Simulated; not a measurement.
A run. Input:

Input:
```yaml
crystal:
  lattice:
    - [0.0, 2.79, 2.79]
    - [2.79, 0.0, 2.79]
    - [2.79, 2.79, 0.0]
  atoms:
    - { symbol: Ca, position: [0.0, 0.0, 0.0] }
kpoints:
  mp_grid: { grid: [10, 10, 10] }
basis: { xc_grid: 2 }
hamiltonian:
  xc: pbesol
  pseudopotentials: { paw: { folder: ./paw }, kind: paw }
scf:
  occupations: { method: gaussian, width: 0.1 }
relax:
  f_tol: 0.02
  max_steps: 150
  cell: {}
output: { eigenvalues: true }
```

Output (shortened):

```
Pseudopotential: Ca, paw, valence charge 10
Functional definition: PBEsol
Crystal: 1 atoms, lattice volume = 43.435 Å³
Basis set: ecut = 420 eV, 869 PW (Γ), exchange–correlation on 54×54×54 points (8 copies of the dense FFT grid, shifted against one another)
Bands: 9, of which v1, the nominal top of the filled ones, is band 5 counted from 1 (4 counted from 0)
Symmetry: 48 space group operations
Space group: Fm-3m (ITA 225), of the structure as read, at distance tolerance 3.5e-5 Å
k-points: 47 of 1000
SCF iter   1: F=—  HF=-1793.723999 eV  |F-HF|=—  |Δ(HF+E_count)|=         —  Δρ=6.39e-3  dr2=1.57e-2  ethr=3.10e-3  ⟨swp⟩=5.7  Hψ=3374  notcnv=0
preconditioner: auto → none
SCF iter   2: F=—  HF=-1793.726368 eV  |F-HF|=—  |Δ(HF+E_count)|=   2.37e-3  Δρ=4.16e-3  dr2=7.71e-3  ethr=1.57e-4  ⟨swp⟩=1.0  Hψ=803  notcnv=0
SCF iter   3: F=—  HF=-1793.728458 eV  |F-HF|=—  |Δ(HF+E_count)|=   2.09e-3  Δρ=6.68e-4  dr2=1.70e-4  ethr=7.71e-5  ⟨swp⟩=1.0  Hψ=425  notcnv=0
SCF iter   4: F=—  HF=-1793.728397 eV  |F-HF|=—  |Δ(HF+E_count)|=   6.05e-5  Δρ=9.13e-5  dr2=3.62e-6  ethr=1.70e-6  ⟨swp⟩=2.0  Hψ=644  notcnv=0
SCF iter   5: F=—  HF=-1793.728395 eV  |F-HF|=—  |Δ(HF+E_count)|=   2.04e-6  Δρ=1.53e-5  dr2=8.11e-8  ethr=1.00e-9  ⟨swp⟩=3.3  Hψ=1948  notcnv=0
SCF iter   6: F=-1793.728395 eV  HF=-1793.728395 eV  |F-HF|=6.51e-10  |Δ(HF+E_count)|=   3.28e-8  Δρ=2.05e-6  dr2=1.38e-9  ethr=8.11e-10  ⟨swp⟩=5.0  Hψ=2114  notcnv=0
SCF 1 converged in 6 iterations: F = -1793.728395 eV  dr2 = 1.38e-9
relax step   1: F+E_penalty+E_count = -1793.72839500 eV  Δ(F+E_penalty+E_count) = +0.000e0 eV  max|allowed force component| = 0.000e0 eV/Å  Δτ_max = 0.0000 Å  P = -1.107 GPa  Ω = 43.435 Å³  (6 SCF iters, dr2 threshold 1.00e-7 eV, accepted)
Crystal: 1 atoms, lattice volume = 42.212 Å³
iter 1 solved again at ethr=6.55e-7 eV; its pass at ethr=3.10e-3 eV (dr2=6.55e-5 eV) is discarded
SCF iter   1: F=—  HF=-1793.735220 eV  |F-HF|=—  |Δ(HF+E_count)|=         —  Δρ=3.50e-4  dr2=6.76e-5  ethr=6.55e-7  ⟨swp⟩=2.3  Hψ=3763  notcnv=0
preconditioner: auto → none
SCF iter   2: F=—  HF=-1793.735219 eV  |F-HF|=—  |Δ(HF+E_count)|=   9.50e-7  Δρ=1.90e-4  dr2=1.52e-5  ethr=6.55e-7  ⟨swp⟩=1.6  Hψ=498  notcnv=0
SCF iter   3: F=—  HF=-1793.735222 eV  |F-HF|=—  |Δ(HF+E_count)|=   2.23e-6  Δρ=3.13e-5  dr2=3.82e-7  ethr=1.52e-7  ⟨swp⟩=1.0  Hψ=423  notcnv=0
SCF iter   4: F=-1793.735222 eV  HF=-1793.735222 eV  |F-HF|=8.87e-10  |Δ(HF+E_count)|=   9.45e-8  Δρ=5.50e-6  dr2=2.80e-9  ethr=1.00e-9  ⟨swp⟩=5.1  Hψ=2411  notcnv=0
SCF 2 converged in 4 iterations: F = -1793.735222 eV  dr2 = 2.80e-9
relax step   2: F+E_penalty+E_count = -1793.73522160 eV  Δ(F+E_penalty+E_count) = -6.827e-3 eV  max|allowed force component| = 0.000e0 eV/Å  Δτ_max = 0.0000 Å  P = -0.671 GPa  Ω = 42.212 Å³  energy of the carried Pulay correction = +1.373e-6 eV  (4 SCF iters, …
Crystal: 1 atoms, lattice volume = 40.461 Å³
Basis set: ecut = 420 eV, 749 PW (Γ), exchange–correlation on 54×54×54 points (8 copies of the dense FFT grid, shifted against one another)
iter 1 solved again at ethr=1.48e-6 eV; its pass at ethr=3.10e-3 eV (dr2=1.48e-4 eV) is discarded
SCF iter   1: F=—  HF=-1793.738686 eV  |F-HF|=—  |Δ(HF+E_count)|=         —  Δρ=5.53e-4  dr2=1.55e-4  ethr=1.48e-6  ⟨swp⟩=2.1  Hψ=3752  notcnv=0
preconditioner: auto → none
SCF iter   2: F=—  HF=-1793.738685 eV  |F-HF|=—  |Δ(HF+E_count)|=   1.25e-6  Δρ=2.98e-4  dr2=3.54e-5  ethr=1.48e-6  ⟨swp⟩=1.4  Hψ=476  notcnv=0
SCF iter   3: F=—  HF=-1793.738690 eV  |F-HF|=—  |Δ(HF+E_count)|=   4.58e-6  Δρ=4.84e-5  dr2=8.66e-7  ethr=3.54e-7  ⟨swp⟩=1.0  Hψ=423  notcnv=0
SCF iter   4: F=-1793.738690 eV  HF=-1793.738690 eV  |F-HF|=2.45e-9  |Δ(HF+E_count)|=   2.35e-7  Δρ=8.70e-6  dr2=6.47e-9  ethr=1.00e-9  ⟨swp⟩=5.5  Hψ=2441  notcnv=0
SCF 3 converged in 4 iterations: F = -1793.738690 eV  dr2 = 6.47e-9
relax step   3: F+E_penalty+E_count = -1793.73868957 eV  Δ(F+E_penalty+E_count) = -3.468e-3 eV  max|allowed force component| = 0.000e0 eV/Å  Δτ_max = 0.0000 Å  P = +0.058 GPa  Ω = 40.461 Å³  energy of the carried Pulay correction = +3.406e-6 eV  (4 SCF iters, …
Crystal: 1 atoms, lattice volume = 40.583 Å³
Basis set: ecut = 420 eV, 821 PW (Γ), exchange–correlation on 54×54×54 points (8 copies of the dense FFT grid, shifted against one another)
iter 1 solved again at ethr=8.89e-9 eV; its pass at ethr=3.10e-3 eV (dr2=8.89e-7 eV) is discarded
SCF iter   1: F=—  HF=-1793.738712 eV  |F-HF|=—  |Δ(HF+E_count)|=         —  Δρ=3.98e-5  dr2=8.27e-7  ethr=8.89e-9  ⟨swp⟩=2.1  Hψ=3489  notcnv=0
preconditioner: auto → none
SCF iter   2: F=—  HF=-1793.738712 eV  |F-HF|=—  |Δ(HF+E_count)|=   5.49e-7  Δρ=2.13e-5  dr2=1.88e-7  ethr=8.27e-9  ⟨swp⟩=1.2  Hψ=436  notcnv=0
SCF iter   3: F=-1793.738712 eV  HF=-1793.738712 eV  |F-HF|=2.15e-9  |Δ(HF+E_count)|=   1.14e-8  Δρ=3.05e-6  dr2=3.51e-9  ethr=8.33e-11  ⟨swp⟩=3.0  Hψ=1511  notcnv=0
SCF 4 converged in 3 iterations: F = -1793.738712 eV  dr2 = 3.51e-9
relax step   4: F+E_penalty+E_count = -1793.73871230 eV  Δ(F+E_penalty+E_count) = -2.273e-5 eV  max|allowed force component| = 0.000e0 eV/Å  Δτ_max = 0.0000 Å  P = +0.003 GPa  Ω = 40.583 Å³  energy of the carried Pulay correction = +3.262e-6 eV  (3 SCF iters, …
Crystal: 1 atoms, lattice volume = 40.583 Å³
iter 1 solved again at ethr=3.50e-8 eV; its pass at ethr=3.10e-3 eV (dr2=3.50e-6 eV) is discarded
SCF iter   1: F=—  HF=-1793.738707 eV  |F-HF|=—  |Δ(HF+E_count)|=         —  Δρ=1.11e-5  dr2=1.03e-8  ethr=3.50e-8  ⟨swp⟩=3.2  Hψ=4759  notcnv=0
preconditioner: auto → none
SCF iter   2: F=—  HF=-1793.738707 eV  |F-HF|=—  |Δ(HF+E_count)|=   2.21e-7  Δρ=5.15e-6  dr2=1.52e-9  ethr=1.03e-10  ⟨swp⟩=2.3  Hψ=641  notcnv=0
SCF iter   3: F=—  HF=-1793.738707 eV  |F-HF|=—  |Δ(HF+E_count)|=  5.80e-11  Δρ=1.20e-6  dr2=8.54e-11  ethr=1.52e-11  ⟨swp⟩=1.0  Hψ=423  notcnv=0
SCF iter   4: F=-1793.738707 eV  HF=-1793.738707 eV  |F-HF|=0.00e0  |Δ(HF+E_count)|=  6.82e-12  Δρ=5.37e-8  dr2=3.96e-13  ethr=1.00e-12  ⟨swp⟩=5.4  Hψ=1748  notcnv=0
SCF 5 converged in 4 iterations: F = -1793.738707 eV  dr2 = 3.96e-13
relax step   5: F+E_penalty+E_count = -1793.73870676 eV  Δ(F+E_penalty+E_count) = +5.536e-6 eV  max|allowed force component| = 0.000e0 eV/Å  Δτ_max = 0.0000 Å  P = +0.003 GPa  Ω = 40.583 Å³  stress off target by 3.10e-3 GPa  SCF on the basis re-selected at …
basis re-selected at this cell: Δ(F+E_penalty+E_count) = +5.536e-6 eV, ΔP = +0.000 GPa vs the last step
SCF converged after 4 iterations
Stability not checked: this state was not tested for a lower state beside it, because too few of the mixer's solves of this state at the end of the SCF gave a …
Free energy (F): -1793.738707 eV
Harris-Foulkes:  -1793.738707 eV  (|F-HF|=0.00e0)
Internal energy: -1793.731831 eV  (E = F + TS)
E sigma→0 (E₀):  -1793.735269 eV
Entropy (-TS):   -0.006876 eV (-6.876 meV/atom)
Fermi energy:    5.184970 eV
--- Per-component energies (eV) ---
  E_band       = -171.531137
  E_kinetic    = 251.612168
  E_local      = -839.805349  (includes V_loc(G=0)·N_el)
  E_nonlocal   = 91.263543
  E_hartree    = 276.889423
  E_xc         = -125.063632
  E_vxc        = -155.943277  (∫ρ·V_xc dr)
  E_paw        = -843.619518  (= ΣΔE_a)
  E_vpaw       = -72.437060  (= ΣTr[D̂ρ^β])
  E_aug_tail   = -0.000005  (compensation charges beyond the density's cutoff)
  E_ewald      = -605.127256
  E_core_change = 0.118794  (= ΣΔE_core)
  E_smearing   = -0.006876  (= −TS)
  E_closure    = 0.000000  (closes the sum)
  Σ components = -1793.738707   (vs F -1793.738707, Δ=0.00e0)
  [band-id]    e_kinetic+e_local+e_nonlocal+2·e_hartree+e_vxc+e_vpaw+e_augmentation_tail = -171.531134   (vs E_band -171.531137, Δ=2.43e-6)
--- Forces (eV/Å), atoms counted from 1 ---
  atom   1  Ca     0.00000000     0.00000000     0.00000000
  max |Σ_I F_I| component: 0.0 eV/Å
--- Stress (GPa, compression-positive) ---
        0.003100       0.000000       0.000000
        0.000000       0.003100       0.000000
        0.000000       0.000000       0.003100
  P = ⅓ Tr σ = 0.0031 GPa (0.031 kbar)
--- Band table (eV; the first three rows and the last of 47) ---
  k-point 0: bands = ["-36.6079", "-17.5942", "-17.5942", "-17.5942", "1.0619", "7.5365", "7.5365", "7.5365", "8.6635"]
  k-point 1: bands = ["-36.6063", "-17.6099", "-17.5963", "-17.5963", "1.2381", "7.3476", "7.6019", "7.6019", "8.6078"]
  k-point 2: bands = ["-36.6022", "-17.6508", "-17.6019", "-17.6019", "1.7483", "6.8792", "7.6947", "7.6947", "8.5824"]
  k-point 46: bands = ["-36.5858", "-17.7144", "-17.6856", "-17.6545", "5.2494", "5.8014", "5.9441", "7.9670", "9.5806"]
--- Relaxed structure (4 steps of the walk, 4 accepted, 1 SCFs on fresh bases) ---
  F+E_penalty+E_count = -1793.73870676 eV   max|allowed force component| = 0.000e0 eV/Å   (the final SCF, on the basis selected at the relaxed cell)
  cell:  # Å, volume = 40.5830 Å³
    - [0.0, 2.7275415133785685, 2.7275415133785685]
    - [2.7275415133785685, 0.0, 2.7275415133785685]
    - [2.7275415133785685, 2.7275415133785685, 0.0]
  atoms:
    - { symbol: Ca, position: [0.0, 0.0, 0.0] }
```

Cost: very roughly 7 core-seconds on shared cores.

The PBEsol relaxation kept the symmetry of its start.

Potentials: the earlier of the program's two PAW sets. The files were generated under PBE; for other functionals the program regenerates the frozen cores, and for LDA and PBEsol the local potential too.

The program is a plane-wave DFT code.
